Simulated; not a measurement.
Q: Free-standing sheets of Ti2CO2, M2XT2 MXene (fcc sites)-type layer and MoN4Si2, MA2Z4 (prismatic core, outer Z over the empty site)-type layer are relaxed with DFT-PBE with PAW potentials. Aligned at the vacuum level, what band offsets and what type of junction result?

A: Ti2CO2: VBM -5.79, CBM -5.46 eV; MoN4Si2: VBM -5.35, CBM -3.62 eV. Valence offset 0.44 eV (MoN4Si2 higher), conduction offset 1.84 eV (Ti2CO2 lower): type III (broken gap).

Mismatch of the primitive lattice constants: 3.029 against 2.909 Å, 4.1 %.

Natural alignment of Kohn–Sham levels: no interface dipole, strain or quasiparticle shift.

All cells were relaxed under the symmetry of their starts (and spin orders); stability against distortions was not tested throughout. Rows with no word on spin ran without spin polarisation. Spin–orbit coupling is left out wherever it is not named. Constructed layers (a layer type filled with these elements): Ti2CO2, M2XT2 MXene (fcc sites)-type layer.

Potentials: the earlier of the program's two PAW sets.
